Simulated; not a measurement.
KNbO₃ (cubic perovskite)

```yaml
crystal:
  lattice:
    - [3.99620, 0.00000, 0.00000]
    - [0.00000, 3.99620, 0.00000]
    - [0.00000, 0.00000, 3.99620]
  atoms:
    - { symbol: K, position: [0.00000, 0.00000, 0.00000] }
    - { symbol: Nb, position: [0.50000, 0.50000, 0.50000] }
    - { symbol: O, position: [0.00000, 0.50000, 0.50000] }
    - { symbol: O, position: [0.50000, 0.50000, 0.00000] }
    - { symbol: O, position: [0.50000, 0.00000, 0.50000] }
```

In this cell atom 3 (O, nearest neighbour Nb at 1.998 Å; its periodic images, 4.0 Å or more away, move with it) is moved by s along Cartesian [110], unit vector (0.707, 0.707, 0.000); all other atoms and the cell stay fixed.

Method: r2SCAN (plane waves to 500 eV, PAW, scalar-relativistic). k mesh 7×7×7 (Γ-centred), Fermi-Dirac smearing 0.05 eV. Stress and pressure are positive under compression. F∥ is the force on the atom along that direction. F⊥ is the part of the force across the line. KNbO3 is run without spin polarisation. KNbO3 was relaxed with its symmetry unable to fall. This is a high-temperature form of KNbO3.

```tsv
s (Å)	|F⊥| (eV/Å)	P (GPa)	F∥ (eV/Å)
-0.200	0.493	___	1.414
-0.160	___	___	1.064
-0.120	0.194	0.76	0.756
-0.080	0.107	0.34	0.482
-0.040	0.047	0.09	0.234
0.000	0.000	0.01	0.000
0.040	0.047	0.09	-0.234
0.080	0.107	0.34	-0.482
0.120	0.194	0.76	-0.756
0.160	___	___	-1.064
0.200	0.493	___	-1.414
```

Question: What belongs in the gaps?

Answer: 
- -0.200, P (GPa): 2.11
- -0.160, |F⊥| (eV/Å): 0.319
- -0.160, P (GPa): 1.35
- 0.160, |F⊥| (eV/Å): 0.319
- 0.160, P (GPa): 1.35
- 0.200, P (GPa): 2.11

(A displaced cell: forces are minus the slopes of the energy, force constants its curvatures, and phonons follow from these.)
